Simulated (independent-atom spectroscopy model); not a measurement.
**Ion backscattering of Rb₂LiPrCl₆**

Material: Rb₂LiPrCl₆, density 2.889 g/cm³ (from a DFT-relaxed cell). Calculated for a thin film: kinematic factor at the mean atomic weight, Rutherford cross section in the laboratory frame with L'Ecuyer screening, area = atoms × cross section. Energy loss, isotope splitting and nuclear resonances are left out, resolution is ideal, and atoms about as light as the ion give no peak.

Input settings:

```yaml
task: "rbs"
elements: ["Rb", "Li", "Pr", "Cl"]
counts: [2, 1, 1, 6]
density: 2.889   # g/cm^3
ion: "He"
ion_energy: 1.5   # MeV
scattering_angle: 170   # deg
```

Conditions: 1.5 MeV ⁴He ions, scattering angle 170°.

```csv
energy (keV),assignment,relative intensity,kinematic factor,cross section (b/sr)
110,Li,0.12,0.0733,0.00947
956,Cl,49.3,0.6375,0.657
1245,Rb,79.0,0.8302,3.16
1340,Pr,100.0,0.8933,8.00
```
